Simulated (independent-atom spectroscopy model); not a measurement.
# X-ray fluorescence of CrPHO₅

Material: CrPHO₅, density 3.168 g/cm³ (from a DFT-relaxed cell). Calculated with the Sherman equation for a thick sample under monochromatic light: primary fluorescence only, ideal detector. Only a fixed set of main lines is modelled (Kα, Kβ; from Sc Lℓ, Lη, Lα, Lβ1-4,6,15, Lγ1-3; from Gd Mα and Mβ, which are rough), and Siegbahn partners within 80 eV are merged at their weighted mean. Lines under 1 keV or 0.3 % are left out.

Input settings:

```yaml
task: "xrf"
elements: ["Cr", "P", "H", "O"]
counts: [1, 1, 1, 5]
density: 3.168   # g/cm^3
photon_energy: 12.0   # keV
incidence_angle: 45   # deg
take_off_angle: 45   # deg
```

Conditions: 12 keV photons, incidence 45°, take-off 45° from the surface.

```csv
energy (keV),assignment,relative intensity,depth (μm)
2.010,"P Kα1,2",0.61,2.7
5.412,"Cr Kα1,2",100.0,18
5.947,"Cr Kβ1,3",15.5,22
```

The depth is the 1/e sampling depth of each line in this geometry.

No peak is listed for H, O: its lines are not excited, lie outside the range or fall under the cut.
